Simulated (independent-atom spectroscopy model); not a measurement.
KRb₂MoF₆: electron backscattering and penetration

Material: KRb₂MoF₆, density 3.943 g/cm³ (from a cell in the Crystallography Open Database). Monte Carlo simulation with 6000 electron tracks, free-atom Dirac elastic cross sections and the Joy-Luo stopping power; no straggling, secondaries or channelling.

Input settings:

```yaml
task: "sem"
elements: ["K", "Rb", "Mo", "F"]
counts: [1, 2, 1, 6]
density: 3.943   # g/cm^3
beam_energy: [5, 25, 30]   # keV
tilt: 45   # deg
```

Beam tilt 45° from the normal.

```tsv
beam (keV)	backscatter coefficient	mean exit energy / beam energy	depth holding 99 % of tracks (nm)	median deposition depth (nm)	radius holding 90 % of exits (nm)
5	0.38	0.71	220	63	140
25	0.41	0.73	3200	910	2000
30	0.39	0.73	4300	1200	2700
```

Run: 1.7 s of CPU time on 1 thread of Intel(R) Xeon(R) Processor @ 2.60GHz (shared host), peak memory 0.87 GiB.
